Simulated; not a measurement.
The relaxed structure here is a generated cell of BAs: the first start was made by placing the elements on the sites of a structure type, and the end was not matched to a known phase here, so it may be hypothetical. Known forms of BAs include space group No. 216.

One stationary structure of BAs. Computed with PBEsol (plane waves to 420 eV, PAW, scalar-relativistic).

```xyz
4
Lattice="3.1390 0.0000 0.0000 0.0000 3.1390 0.0000 0.0000 0.0000 5.6999" Properties=species:S:1:pos:R:3 pbc="T T T"
B      0.0000     1.5695     0.0000
B      1.5695     0.0000     2.8499
As     0.0000     0.0000     1.4250
As     0.0000     0.0000     4.2749
```

**Question.** Determine the symmetry and give the standard cell with its independent sites.

**Answer.** Space group P4₂/mmc (No. 131); a = 3.1390 Å, b = 3.1390 Å, c = 5.6999 Å, α = 90.00°, β = 90.00°, γ = 90.00°

```
atom  site  symmetry       x       y       z
----  ----  --------  ------  ------  ------
B       2c      mmm.  0.0000  0.5000  0.0000
As      2e      -4m2  0.0000  0.0000  0.2500
```

**Question.** Give the shortest distances between elements (the closest pairs, up to four, under 3.6 Å).

**Answer.** As–B 2.12 Å; As–As 2.85 Å; B–B 3.14 Å.

* **Volume per atom**: 14.04 Å³
* **Band gap**: zero (metallic)
* **Density of states at the Fermi level**: about 0.33 states/eV/atom (0.05 eV Fermi–Dirac broadening, 15×15×8 k-mesh)

No spin polarisation in the result.

The run could not lower the symmetry of its start; a shaken copy of this end point relaxes with PBEsol to P2 (No. 3), 0.43 eV/atom lower.
